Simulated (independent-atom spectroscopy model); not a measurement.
X-ray fluorescence of Sr₂Cu₆P₅

Material: Sr₂Cu₆P₅, density 5.658 g/cm³ (from a cell in the Crystallography Open Database). Calculated with the Sherman equation for a thick sample under monochromatic light: primary fluorescence only, ideal detector. Only a fixed set of main lines is modelled (Kα, Kβ; from Sc Lℓ, Lη, Lα, Lβ1-4,6,15, Lγ1-3; from Gd Mα and Mβ, which are rough), and Siegbahn partners within 80 eV are merged at their weighted mean. Lines under 1 keV or 0.3 % are left out.

Input settings:

```yaml
task: "xrf"
elements: ["Sr", "Cu", "P"]
counts: [2, 6, 5]
density: 5.658   # g/cm^3
photon_energy: 15.0   # keV
incidence_angle: 30   # deg
take_off_angle: 60   # deg
```

Conditions: 15 keV photons, incidence 30°, take-off 60° from the surface.

| energy (keV) | assignment | relative intensity | depth (μm) |
| --- | --- | --- | --- |
| 8.041 | Cu Kα1,2 | 100.0 | 9.9 |
| 8.905 | Cu Kβ1,3 | 15.1 | 11 |

The depth is the 1/e sampling depth of each line in this geometry.

No peak is listed for Sr, P: its lines are not excited, lie outside the range or fall under the cut.
